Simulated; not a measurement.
## YHg2: course of a relaxation

Method: DFT PBEsol, scalar-relativistic, plane waves, PAW. (420 eV cutoff, 12×12×14 k-mesh, Gaussian smearing of 0.10 eV, no spin polarisation)

What was changed: relaxed at 50 GPa.

Spin–orbit coupling is left out, which can shift energies with elements as heavy as these.

Other phases may be more stable at this pressure.

Command:

```bash
dft run input.yaml --threads 1 --pin off --max-ram 2560MiB --backend cpu --events-out ev --progress --plain --runs-dir out
```

Input:

```yaml
crystal:
  lattice:
    - [4.5257045655, 0.0, 0.0]
    - [-2.2628522828, 3.9193751237, 0.0]
    - [0.0, 0.0, 2.900291148]
  atoms:
    - { symbol: "Y", position: [0.0, 0.0, 0.0] }
    - { symbol: Hg, position: [0.3333333333, 0.6666666667, 0.5] }
    - { symbol: Hg, position: [0.6666666667, 0.3333333333, 0.5] }
basis:
  ecutwfc: 420
kpoints:
  mp_grid: { grid: [12, 12, 14] }
hamiltonian:
  xc: pbesol
scf:
  occupations: { method: gaussian, width: 0.1 }
output:
  forces: true
  stress: true
  eigenvalues: true
relax:
  adjacent_minimum: "off"
  f_tol: 0.008
  max_steps: 50
  cell: { stress_tol: 0.08, p_target: 50.0 }
```

F is the free energy. Steps run on the plane waves of an earlier cell, but the last one, and at times one on the way, on a freshly chosen basis, so a repeated geometry can differ a little in energy. The relaxation lowers the enthalpy F + PV at the target pressure, so F itself can rise.

At step 2 F + PV rises: a step can overshoot before the optimiser corrects it.

Steps:

```tsv
step	F − F(1) (eV)	largest force component (eV/Å)	V (Å³/atom)	P (GPa)
1	0.0000	0.000	17.148	43.12
2	1.2222	0.000	15.884	64.66
3	0.4007	0.000	16.661	50.01
4	0.4568	0.000	16.598	50.72
5	0.4285	0.000	16.627	50.13
6	0.4221	0.000	16.634	50.00
7	0.4226	0.000	16.634	50.00
```

Relaxed structure:

```yaml
crystal:
  lattice:
    - [4.52818, 0.00000, 0.00000]
    - [-2.26409, 3.92152, 0.00000]
    - [0.00000, 0.00000, 2.81026]
  atoms:
    - { symbol: Y, position: [0.00000, 0.00000, 0.00000] }
    - { symbol: Hg, position: [0.33333, 0.66667, 0.50000] }
    - { symbol: Hg, position: [0.66667, 0.33333, 0.50000] }
```

The structure is hexagonal, space group P6/mmm (No. 191). Conventional cell: a = 4.528 Å, b = 4.528 Å, c = 2.810 Å, α = 90.00°, β = 90.00°, γ = 120.00°. Around Y (site symmetry 6/mmm) lie 2 Y at 2.81 Å and 12 Hg at 2.97 Å. Hg (site symmetry -6m2) has 5 Hg at 2.61 to 2.81 Å and 6 Y at 2.97 Å as nearest neighbours.

The run converged. The run took 83 s on 1 thread of Arm Neoverse V1 (shared host), peak memory 0.47 GiB.